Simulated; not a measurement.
The relaxed structure here is a generated cell of InP: the first start was made by placing the elements on the sites of a structure type, and the end was not matched to a known phase here, so it may be hypothetical. Known forms of InP include space group No. 216.

One stationary structure of InP. Space group P4/mmm (No. 123). Level of theory: PBE (plane waves to 420 eV, PAW, scalar-relativistic).

```xyz
4
Lattice="3.7470 0.0000 0.0000 0.0000 3.7470 0.0000 0.0000 0.0000 6.7774" Properties=species:S:1:pos:R:3 pbc="T T T"
In     0.0000     0.0000     5.3262
In     0.0000     0.0000     1.4512
P      1.8735     1.8735     4.4789
P      1.8735     1.8735     2.2985
```

* **Volume per atom**: 23.79 Å³
* **Density**: 5.09 g/cm³
* **Band gap**: no gap (metallic)
* **Density of states at the Fermi level**: about 0.27 states/eV/atom (0.05 eV Fermi–Dirac broadening, 12×12×7 k-mesh)
* **Shortest distances**: P–P 2.18 Å; In–P 2.78 Å; In–In 2.90 Å
* **k-mesh**: 12×12×7

Band energies at high-symmetry points (eV from the Fermi level; labels of this space group; no spin-orbit coupling), from −5 eV up to 1.5 eV:

| point | energies |
|---|---|
| Γ | -2.32 -2.32 -0.88 -0.43 -0.24 -0.24 0.09 |
| X | -4.47 -2.62 -1.22 1.14 |
| M | -4.56 -3.08 -2.99 -2.99 -1.93 0.17 |
| Z | -3.79 -2.19 -2.19 -0.54 -0.54 -0.46 |
| R | -3.83 -1.21 -0.40 0.65 1.08 1.37 |
| A | -4.77 -4.77 -4.12 -3.52 -3.52 -3.29 -2.71 |

No spin polarisation in the result.

The run could not lose the symmetry of its start, so the end can be a saddle point.

It was reached from a disturbed copy of a P4/mmm (No. 123) cell, against which it lies -0.24 eV/atom.
